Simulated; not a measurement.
An input:

Input:
```yaml
crystal:
  lattice:
    - [3.2958709885, 0.0, 0.0]
    - [0.0, 3.2958709885, 0.0]
    - [0.0, 0.0, 3.2958709885]
  atoms:
    - { symbol: Mo, position: [0.0, 0.0, 0.0] }
    - { symbol: Te, position: [0.5, 0.5, 0.5] }
kpoints:
  mp_grid: { grid: [12, 12, 12] }
basis: { xc_grid: 2 }
hamiltonian:
  xc: pbesol
  pseudopotentials: { paw: { folder: ./paw }, kind: paw }
scf:
  occupations: { method: gaussian, width: 0.05 }
relax:
  f_tol: 0.002
  max_steps: 60
  cell: { stress_tol: 0.015 }
output: { eigenvalues: true }
```

**Question.** How many symmetry operations and irreducible k-points will the run report?

**Answer.** 48 operations, 84 of 1728 k-points.

**Question.** With a cutoff of 420 eV, how many plane waves at Γ?

**Answer.** 739.

It took very roughly 12 core-seconds on shared server cores.

Space group Pm-3m (CsCl type). The start of the workflow was typed in or built on a structure type; neither database checked (COD, Materials Project) lists it. Its standing as an ambient phase is unchecked. The cell was relaxed with PBEsol under the symmetry of its start; of distortions, only those at the zone centre were tested. No spin polarisation was allowed. Its formation energy is positive at this level, so the cell may be metastable or incomplete. Spin–orbit coupling is left out wherever it is not named.

Potentials: the earlier of the program's two PAW sets. The files were generated under PBE; for other functionals the program regenerates the frozen cores, and for LDA and PBEsol the local potential too.

The program is a plane-wave DFT code.
